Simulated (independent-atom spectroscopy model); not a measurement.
## X-ray reflectivity of La / SrTiO₃

Model calculation of the specular X-ray reflectivity by Parratt recursion with Névot-Croce roughness and Henke factors; no beam divergence or background; θ is the grazing angle of incidence, not 2θ. Photon energy 10000 eV; layers from the top.

```
 layer  density (g/cm³)  thickness (nm)  roughness of its top (nm)
    La             6.13              37                       0.18
SrTiO₃             5.12       substrate                       0.64
```

```csv
θ (°),log₁₀ R
0.07,-0.03
0.09,-0.04
0.11,-0.05
0.13,-0.06
0.15,-0.07
0.17,-0.09
0.19,-0.11
0.21,-0.14
0.23,-0.18
0.25,-0.28
0.27,-0.53
0.29,-0.82
0.31,-1.02
0.33,-1.27
0.35,-1.38
0.37,-1.49
0.39,-1.69
0.41,-1.80
0.43,-1.83
0.45,-1.96
0.47,-2.12
0.49,-2.18
0.51,-2.19
0.53,-2.29
0.55,-2.44
0.57,-2.50
0.59,-2.49
0.61,-2.55
0.63,-2.69
0.65,-2.77
0.67,-2.76
0.69,-2.78
0.71,-2.89
0.73,-3.00
0.75,-3.01
0.77,-3.00
0.79,-3.06
0.81,-3.17
0.83,-3.23
0.85,-3.22
0.87,-3.23
0.89,-3.31
0.91,-3.41
0.93,-3.42
0.95,-3.41
0.97,-3.44
0.99,-3.54
1.01,-3.60
1.03,-3.59
1.05,-3.59
1.07,-3.65
1.09,-3.73
1.11,-3.77
1.13,-3.75
1.15,-3.77
1.17,-3.84
1.19,-3.90
1.21,-3.91
1.23,-3.90
1.25,-3.94
```

The reflectivity stays below one half from 0.27° on. Away from its ends the grid shows no minima deeper than 0.02 in log₁₀ R, and log₁₀ R is -3.9 at 1.25°.
